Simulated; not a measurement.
According to the unnamed program at the r²SCAN level (PAW), Si in the cubic phase (Fd-3m; Si on 8a, Si on 32e, Si on 96g) relaxes to a = 14.688 Å. Si on 8a has 4 nearest neighbours from 2.81 Å (tetrahedral).

The Kohn–Sham gap is 0.78 eV (indirect). The valence maximum lies at Γ and the conduction minimum on the Γ–X line, 95 % of the way from Γ (6 equivalent valleys). The screened hybrid HSE06 puts the gap at 1.14 eV. Electrons at the band edge weigh 0.22, 0.31, 0.31 mₑ (principal values).

An equation-of-state fit gives a bulk modulus of 66.4 GPa. The relaxed-ion elastic constants in GPa are C11 = 115, C12 = 42.6, C44 = 45.9. The elastic constants imply a Debye temperature near 528 K.

The workflow started from a Materials Project entry (that database holds measured and hypothetical structures alike). Its sites differ from those of the usual phase in this space group: another stacking or structure type. Symmetry was held in the r²SCAN relaxation; its stability against distortions is not shown here.

Potentials: the earlier of the program's two PAW sets. The files were generated under PBE; for other functionals the program regenerates the frozen cores, and for LDA and PBEsol the local potential too.
